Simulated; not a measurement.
NiO (nearly rock salt), relaxed and computed with several functionals (plane waves, PAW). The lattice constants a and c are for hexagonal axes of the chemical cell (spins ignored), with c along a body diagonal of the rock-salt cube.

| functional | a (Å) | c (Å) | V (Å³/atom) | gap (eV) | ΔH_f (eV/atom) | B₀ by P(V) fit (GPa) | electron conductivity mass (mₑ) | spin order and moments (μB) |
|---|---|---|---|---|---|---|---|---|
| PBE | ? | ? | ? | ? | ? | ? | ? | ? |
| r²SCAN | 2.949 | 7.193 | 9.03 | 2.39 | -1.15 | 217 | 1.1 | antiferromagnetic; net 0.00 per atom; largest site about 1.5 |
| PBEsol | 2.924 | 7.088 | 8.75 | 0.73 | -0.60 | 222 | 0.90 | antiferromagnetic; net 0.00 per atom; largest site about 1.2 |

Problem. Complete the blanks.

Solution. 
- PBE, a (Å): 2.972
- PBE, c (Å): 7.231
- PBE, V (Å³/atom): 9.22
- PBE, gap (eV): 0.94
- PBE, ΔH_f (eV/atom): -0.61
- PBE, B₀ by P(V) fit (GPa): 193
- PBE, electron conductivity mass (mₑ): 0.95
- PBE, spin order and moments (μB): antiferromagnetic; net 0.00 per atom; largest site about 1.3

Spin orders computed, not proven ground states: NiO, nearly rock salt with PBE antiferromagnetic; NiO, nearly rock salt with r²SCAN antiferromagnetic; NiO, nearly rock salt with PBEsol antiferromagnetic. All cells were relaxed under the symmetry of their starts (and spin orders); stability against distortions was not tested throughout. The antiferromagnetic cells are twice as long along c as the chemical cell. No Hubbard U is applied.

Potentials: the earlier of the program's two PAW sets. The files were generated under PBE; for other functionals the program regenerates the frozen cores, and for LDA and PBEsol the local potential too.

The program is a plane-wave DFT code.

Formation energies count from the lowest solids of the elements computed at the same level, not from gases.
